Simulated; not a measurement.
TiC:
```xyz
2
Lattice="0.0000 2.1464 2.1464 2.1464 0.0000 2.1464 2.1464 2.1464 0.0000" Properties=species:S:1:pos:R:3 pbc="T T T"
Ti     2.1464     2.1464     2.1464
C      0.0000     0.0000     0.0000
```

Relaxed with PBEsol. Special points in fractions of this cell's reciprocal vectors: Γ (0.000, 0.000, 0.000); X (0.500, 0.000, 0.500); U (0.625, 0.250, 0.625); K (0.375, 0.375, 0.750); L (0.500, 0.500, 0.500); W (0.500, 0.250, 0.750).

Question: List the band energies nearest the Fermi level at these points for PBEsol (plane waves, PAW).

Answer: In eV from the Fermi level; about four levels below and three above (degenerate sets whole), none deeper than 8.9 eV; points with the same levels are listed once.

| k | below | above |
|---|---|---|
| Γ | – | 0.69 0.69 0.69 |
| X | -3.45 -1.74 | 0.01 0.01 2.87 |
| U | -3.56 -3.39 -1.74 | 1.51 3.28 4.01 |
| L | -8.82 -5.98 -2.97 -2.97 | 3.05 3.05 4.29 |
| W | -3.20 -3.20 -2.75 | 2.91 2.91 3.69 |

Space group Fm-3m (rock salt). The PBEsol relaxation kept the symmetry of its start; of distortions, only those at the zone centre were tested. No spin polarisation was allowed.

Potentials: the earlier of the program's two PAW sets. The files were generated under PBE; for other functionals the program regenerates the frozen cores, and for LDA and PBEsol the local potential too.
